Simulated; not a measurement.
SnO2 (rutile, P4_2/mnm), DFT-PBEsol with PAW potentials, all energies at zero smearing, with the estimated change up to a 700 eV cutoff added, with one set of potentials and settings (totals compare only within such a set). Cell of 6 atoms (2 Sn, 4 O): -14143.253 eV.

```json
[
 {"element": "Sn", "reference phase": "I4_1/amd, 2 atoms in the cell", "E (eV/atom)": "-5949.8528"},
 {"element": "O", "reference phase": "C2/m, 4 atoms in the cell, spin-polarised", "E (eV/atom)": "-558.3609"}
]
```

Formation energy per atom, worked out: (-14143.253 − 2×(-5949.8528) − 4×(-558.3609))/6 = -1.684 eV/atom (-162 kJ per mol of atoms), at 0 K, without zero-point energy or fitted corrections.

Symmetry was held in the PBEsol relaxation. The references are the lowest solids computed at this level, not always the standard phases (solids in place of the gases). Spin–orbit coupling is left out wherever it is not named.

Potentials: the earlier of the program's two PAW sets. The files were generated under PBE; for other functionals the program regenerates the frozen cores, and for LDA and PBEsol the local potential too.
